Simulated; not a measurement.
FeP4:
```
CELL_PARAMETERS angstrom
      2.46830    -5.02476     0.00000
      2.46830     5.02476     0.00000
      0.00000     0.00000     5.43657
ATOMIC_POSITIONS crystal
  Fe 0.17518 0.82482 0.75000
  Fe 0.82482 0.17518 0.25000
  P  0.00337 0.63527 0.12979
  P  0.99663 0.36473 0.62979
  P  0.63527 0.00337 0.87021
  P  0.36473 0.99663 0.37021
  P  0.30608 0.26730 0.80062
  P  0.69392 0.73270 0.30062
  P  0.26730 0.30608 0.19938
  P  0.73270 0.69392 0.69938
```

Relaxed with LDA. Special points in fractions of this cell's reciprocal vectors: Γ (0.000, 0.000, 0.000); Y (-0.500, 0.500, 0.000); C0 (-0.310, 0.690, 0.000); Σ0 (0.310, 0.310, 0.000); Z (0.000, 0.000, 0.500); A0 (0.310, 0.310, 0.500); E0 (-0.310, 0.690, 0.500); T (-0.500, 0.500, 0.500); S (0.000, 0.500, 0.000); R (0.000, 0.500, 0.500).

Q: List the band energies nearest the valence-band maximum at these points for DFT-LDA with PAW potentials.

A: In eV from the valence-band maximum; about four levels below and three above (degenerate sets whole), none deeper than 8.9 eV; points with the same levels are listed once.

```csv
k,below,above
Γ,-0.98 -0.68 -0.45 -0.39,1.08 1.80 1.82
Y,-1.24 -1.10 -1.10 0.00,1.15 1.29 1.72
C0,-1.01 -0.83 -0.73 -0.40,1.03 1.61 1.77
Z,-0.86 -0.86 -0.41 -0.41,1.83 1.83 2.29 2.29
A0,-1.11 -1.11 -0.80 -0.80,1.33 1.33 1.97 1.97
T,-0.95 -0.95 -0.70 -0.70,0.95 0.95 1.38 1.38
S,-0.97 -0.93 -0.72 -0.14,1.19 1.52 1.97
R,-1.07 -1.07 -0.84 -0.84,1.36 1.36 1.93 1.93
```

Space group C222_1. The workflow started from a Materials Project entry (that database holds measured and hypothetical structures alike); the Crystallography Open Database files this formula in space group No. 20, but the cells were not matched. Its standing as an ambient phase is unchecked. The LDA relaxation kept the symmetry of its start; phonons on a q-mesh show no instability. The run is not spin-polarised.

Potentials: the later of the program's two PAW sets.
